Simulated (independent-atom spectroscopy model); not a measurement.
X-ray reflectivity of VO₂ / Pd / Pt / Cr / GaN

Calculated: specular X-ray reflectivity by Parratt recursion with Névot-Croce roughness and Henke factors; no beam divergence or background; θ is the grazing angle of incidence, not 2θ. Photon energy 8047.8 eV; layers from the top.

| layer | density (g/cm³) | thickness (nm) | roughness of its top (nm) |
| --- | --- | --- | --- |
| VO₂ | 4.14 | 4.08 | 0.14 |
| Pd | 11.31 | 8.75 | 0.49 |
| Pt | 18.56 | 20 | 0.57 |
| Cr | 6.54 | 27.3 | 0.97 |
| GaN | 6.15 | substrate | 0.96 |

| θ (°) | log₁₀ R |
| --- | --- |
| 0.07 | -0.01 |
| 0.09 | -0.01 |
| 0.11 | -0.02 |
| 0.13 | -0.02 |
| 0.15 | -0.02 |
| 0.17 | -0.03 |
| 0.19 | -0.03 |
| 0.21 | -0.04 |
| 0.23 | -0.04 |
| 0.25 | -0.05 |
| 0.27 | -0.06 |
| 0.29 | -0.06 |
| 0.31 | -0.07 |
| 0.33 | -0.08 |
| 0.35 | -0.10 |
| 0.37 | -0.11 |
| 0.39 | -0.14 |
| 0.41 | -0.17 |
| 0.43 | -0.21 |
| 0.45 | -0.28 |
| 0.47 | -0.40 |
| 0.49 | -0.60 |
| 0.51 | -0.98 |
| 0.53 | -1.46 |
| 0.55 | -1.43 |
| 0.57 | -1.47 |
| 0.59 | -1.69 |
| 0.61 | -1.56 |
| 0.63 | -1.45 |
| 0.65 | -1.53 |
| 0.67 | -1.77 |
| 0.69 | -2.10 |
| 0.71 | -2.19 |
| 0.73 | -1.95 |
| 0.75 | -1.80 |
| 0.77 | -1.84 |
| 0.79 | -2.06 |
| 0.81 | -2.45 |
| 0.83 | -2.87 |
| 0.85 | -2.75 |

The reflectivity stays below one half from 0.47° on. Away from its ends the grid shows 4 minima deeper than 0.02 in log₁₀ R, and log₁₀ R is -2.8 at 0.85°. Above the critical angle this step would barely resolve the fastest fringes.
